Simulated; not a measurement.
Clean, relaxed (101) surface of Si2Mo, space group I4/mmm (No. 139) (top face towards +c; atoms held fixed, by place in the list: 1, 2, 3, 4):

```yaml
crystal:
  lattice:
    - [3.19007, 0.00000, 0.00000]
    - [-1.59504, 4.22346, 0.00000]
    - [0.00000, 0.00000, 24.88707]
  atoms:
    - { symbol: Si, position: [0.42990, 0.85980, 0.34154] }
    - { symbol: Mo, position: [0.14263, 0.28525, 0.38131] }
    - { symbol: Si, position: [0.85536, 0.71071, 0.42108] }
    - { symbol: Si, position: [0.57253, 0.14505, 0.46023] }
    - { symbol: Mo, position: [0.28450, 0.56908, 0.49985] }
    - { symbol: Si, position: [0.99840, 0.99676, 0.54043] }
    - { symbol: Si, position: [0.71355, 0.42693, 0.57997] }
    - { symbol: Mo, position: [0.42168, 0.84385, 0.61606] }
    - { symbol: Si, position: [0.13191, 0.26250, 0.65225] }
```

Level of theory: DFT PBEsol, scalar-relativistic, plane waves, PAW. Settings: cutoff 420 eV, Γ-centred mesh 10×7×1 on the computed 9-atom cell, Gaussian smearing of 0.10 eV; no spin polarisation. The cell repeats along c with a dipole correction in the vacuum.

N (atom) is adsorbed on the top face, one adsorbate per 13.5 Å², and relaxed from 3 starting sites (fractions of a and b). E_ads counts from the clean slab and the free adsorbate (spin-polarised where it has unpaired electrons); negative means bound. Heights count from the highest slab atom after relaxation. Δφ is the top face's. Δp counts per cell along +c. Bonded neighbours lie within 1.25 times the sum of covalent radii (1.35 for H) and, on that scale, within 12 % of the closest. With the adsorbate the cell is lengthened along c to keep the vacuum.

```csv
start,ends at,E_ads (eV),height (Å),shortest contact,Δφ (eV),Δp (e·Å)
"top (Si) at (0.13, 0.26)","(0.30, 0.60), 2 bonded neighbours (Mo and Si)",-5.20,0.61,N–Si 1.69 Å,+0.52,-0.037
"hollow (Mo-Si) at (0.78, 0.55)","(0.80, 0.60), 3 bonded neighbours (Mo and Si), largest slab move 1.8 Å",-5.03,-0.94,N–Si 1.75 Å,-0.40,+0.031
"bridge (Si-Mo) at (0.28, 0.55)","(0.30, 0.60), 2 bonded neighbours (Mo and Si)",-5.20,0.61,N–Si 1.69 Å,+0.52,-0.036
```


Each end is the local minimum or symmetric point that its start leads to. Where slab atoms move by over 1 Å the face has restacked or been rebuilt, which that row's energy includes. The slab is only 7.9 Å thick, so the energies aren't converged with thickness.

Spin polarisation was left out, and a magnetic state may lie lower.

Wall time of the runs, where recorded: PBEsol single point, 35 s on one thread; PBEsol cell relaxation (3 atoms), 3.2 min on one thread; PBEsol relaxation (4 runs, 9 to 10 atoms), 30 s to 12 min each on 2 to 4 threads. They ran on various Arm Neoverse and Intel Xeon processors (where recorded). Launch command of the longest: `dft run input.yaml --threads 2 --pin off --max-ram 5120MiB --backend cpu --events-out ev --progress --plain --runs-dir out`. Each time covers all that its run computed. Some hosts were shared, and the program was a development build.
